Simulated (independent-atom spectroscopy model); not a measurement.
**SnP₃: calculated X-ray and electron spectroscopy data**

Density 4.254 g/cm³ (from a cell in the Crystallography Open Database); formula mass 212 g/mol; mass fractions Sn 56.1 %, P 43.9 %.

**Photon attenuation.** Calculated by the mixture rule from the Elam, Ravel and Sieber tables (narrow beam).

```tsv
hν (keV)	μ/ρ (cm²/g)	half-value layer (mm)	photo (%)	coherent (%)	incoherent (%)
1.78	1413	0.00115	99.6	0.4	0.0
5	600.7	0.00271	99.5	0.5	0.0
8.67	140.0	0.0116	98.5	1.5	0.1
40	11.25	0.145	96.3	2.6	1.1
59.54	3.915	0.416	92.8	3.9	3.3
80	1.801	0.905	87.8	5.1	7.0
100	1.022	1.59	81.8	6.1	12.1
200	0.2378	6.85	47.7	7.5	44.8
300	0.1382	11.8	26.1	6.0	67.9
353	0.1178	13.8	19.6	5.1	75.3
```

**Photoelectron survey.** Simulated survey. Each area is atoms × Dirac-Hartree-Slater cross section × dipole angular factor (unpolarised light) × TPP-2M mean free path, with flat transmission and tabulated elemental binding energies, so there are no chemical shifts. The TPP-2M gap parameter is set to 0, which shortens the paths if the solid is an insulator. The tabulated P 2p energy lies about 5 eV above that of elemental phosphorus, near the values of phosphates. At this photon energy non-dipole terms are ignored and TPP-2M is extrapolated. Listed are full shells bound by more than 14 eV, with kinetic energy above 150 eV and area above 1 % of the strongest (a doublet is listed only if both partners pass the cuts on binding and kinetic energy, and then whole if its stronger partner passes 1 %); Auger lines and the 2s levels of N, O and F are left out, and shallow levels are bands in real solids.

Conditions: photon energy 9251.7 eV, 45° between source and analyser.

```
binding energy (eV)  assignment  relative intensity
               83.6       Sn 4p                 7.2
              137.1       Sn 4s                 3.9
              189.3        P 2s                 5.6
              484.9    Sn 3d5/2                 6.0
              493.2    Sn 3d3/2                 4.3
              714.6    Sn 3p3/2                23.7
              756.5    Sn 3p1/2                13.8
              884.7       Sn 3s                17.5
             2145.5        P 1s                69.4
             3929.0    Sn 2p3/2               100.0
             4156.0    Sn 2p1/2                57.0
             4465.0       Sn 2s                54.5
```

**Electron-excited X-ray lines.** Line intensities are computed for a thin foil, without absorption or detector efficiency. Only a fixed set of main lines is modelled (Kα, Kβ; from Sc Lℓ, Lη, Lα, Lβ1-4,6,15, Lγ1-3; from Gd Mα and Mβ, which are rough), and Siegbahn partners within 80 eV are merged at their weighted mean. Lines under 0.5 % are left out.

Conditions: 200 keV beam, spectrum up to 20 keV.

| energy (keV) | assignment | relative intensity |
| --- | --- | --- |
| 2.010 | P Kα1,2 | 100.0 |
| 2.136 | P Kβ1,3 | 4.4 |
| 3.045 | Sn Lℓ | 1.4 |
| 3.443 | Sn Lα1,2 | 36.4 |
| 3.663 | Sn Lβ1 | 15.4 |
| 3.734 | Sn Lβ3,4 | 6.4 |
| 3.905 | Sn Lβ2,15 | 4.3 |
| 4.132 | Sn Lγ1 | 1.9 |
| 4.376 | Sn Lγ2,3 | 1.3 |

**Electron mean free paths.** Computed with TPP-2M (inelastic) and free-atom Dirac partial waves (elastic, transport); the effective attenuation length for overlayers is L = λ(1 − 0.738 ω) with albedo ω = λ/(λ + λ_tr). The TPP-2M gap parameter is set to 0, which shortens the paths if the solid is an insulator. Both formulas are extrapolated above 2 keV.

TPP-2M valence count per formula unit: 19; free-electron plasmon energy 17.8 eV.

```
energy (eV)  inelastic λ (nm)  elastic (nm)  transport (nm)  albedo  attenuation length (nm)
        200             0.712         0.497            1.48   0.325                    0.541
       1000              2.15          1.19            8.24   0.207                     1.82
       1200              2.47          1.33            10.5   0.191                     2.13
       1950              3.63          1.81            20.2   0.153                     3.22
       2000              3.71          1.84            20.9   0.151                     3.29
       2020              3.73          1.85            21.2   0.150                     3.32
       5000              7.86          3.45            80.1   0.089                     7.34
       8000              11.7          4.88             167   0.065                     11.1
```
